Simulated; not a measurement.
Task: Free-standing sheets of MoS2, 1H layer and SnO, square layer are relaxed with r²SCAN+D4 (plane waves, PAW), and their levels computed with HSE06. Aligned at the vacuum level, what band offsets and what type of junction result?

Result: MoS2: VBM -6.39, CBM -4.24 eV; SnO: VBM -6.12, CBM -2.13 eV. Valence offset 0.28 eV (SnO higher), conduction offset 2.12 eV (MoS2 lower): type II (staggered).

Natural alignment of Kohn–Sham levels: no interface dipole, strain or quasiparticle shift.

All cells were relaxed under the symmetry of their starts (and spin orders); stability against distortions was not tested throughout. Rows with no word on spin ran without spin polarisation. Spin–orbit coupling is left out wherever it is not named.

Potentials: the later of the program's two PAW sets.

Edges and masses are those of Kohn–Sham bands, whose gap is no quasiparticle gap.
